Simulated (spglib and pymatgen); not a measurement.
CrPdO₂ in R-3m

Space group R-3m, hexagonal axes (No. 166); a = 2.9441 Å, b = 2.9441 Å, c = 18.0582 Å, α = 90.00°, β = 90.00°, γ = 120.00°

| atom | site | symmetry | x | y | z |
|---|---|---|---|---|---|
| Cr | 3b | -3m | 0.0000 | 0.0000 | 0.5000 |
| Pd | 3a | -3m | 0.0000 | 0.0000 | 0.0000 |
| O | 6c | 3m | 0.0000 | 0.0000 | 0.1113 |

Question: List all atoms of the conventional cell.

Answer: 12 atoms, in fractional coordinates:

```tsv
atom	x	y	z
Cr	0.0000	0.0000	0.5000
Cr	0.3333	0.6667	0.1667
Cr	0.6667	0.3333	0.8333
Pd	0.0000	0.0000	0.0000
Pd	0.3333	0.6667	0.6667
Pd	0.6667	0.3333	0.3333
O	0.0000	0.0000	0.1113
O	0.0000	0.0000	0.8887
O	0.3333	0.6667	0.5554
O	0.3333	0.6667	0.7780
O	0.6667	0.3333	0.2220
O	0.6667	0.3333	0.4446
```

The structure is the DFT-relaxed one (GGA, GGA+U or r2SCAN) of Materials Project entry mp-1063607. (spglib and pymatgen; tolerance 0.01 Å.)
